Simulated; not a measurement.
K$_{2}$O:
```cif
data_K2O
_chemical_formula_sum 'K2 O1'
_space_group_name_H-M_alt 'P 1'
_space_group_IT_number 1
_cell_length_a 4.47984
_cell_length_b 4.47984
_cell_length_c 4.47984
_cell_angle_alpha 60.000
_cell_angle_beta 60.000
_cell_angle_gamma 60.000
loop_
_space_group_symop_operation_xyz
  'x, y, z'
loop_
_atom_site_label
_atom_site_type_symbol
_atom_site_fract_x
_atom_site_fract_y
_atom_site_fract_z
_atom_site_occupancy
K1 K 0.25000 0.25000 0.25000 1
K2 K 0.75000 0.75000 0.75000 1
O1 O 0.00000 0.00000 0.00000 1
```

Relaxed with the unnamed program at the PBEsol level (PAW). Indices refer to the conventional cell of Fm-3m, a = 6.335 Å, b = 6.335 Å, c = 6.335 Å, α = 90.00°, β = 90.00°, γ = 90.00°.

Problem. Simulate the powder diffraction pattern (Mo Kα, λ = 0.71073 Å; lines above 1 %) up to 2θ = 45°.

Solution. Simulated powder pattern, Mo Kα, λ = 0.71073 Å (kinematic, ideal powder, no thermal factors, no anomalous dispersion; the 30 strongest lines at most, above 1 %, up to 2θ = 45°):

| 2θ (°) | d (Å) | I/Imax (%) | hkl |
|---|---|---|---|
| 11.15 | 3.658 | 8.3 | (111) |
| 12.88 | 3.168 | 58 | (200) |
| 18.26 | 2.240 | 100 | (220) |
| 21.44 | 1.910 | 3.1 | (311) |
| 22.41 | 1.829 | 16 | (222) |
| 25.93 | 1.584 | 16 | (400) |
| 28.30 | 1.453 | 1.0 | (331) |
| 29.06 | 1.417 | 20 | (420) |
| 31.90 | 1.293 | 30 | (422) |
| 37.00 | 1.120 | 8.7 | (440) |
| 39.33 | 1.056 | 9.5 | (442)+(600) |
| 41.56 | 1.002 | 12 | (620) |
| 43.69 | 0.955 | 5.5 | (622) |

The cell was relaxed with PBEsol under the symmetry of its start; of distortions, only those at the zone centre were tested.

Potentials: the later of the program's two PAW sets.
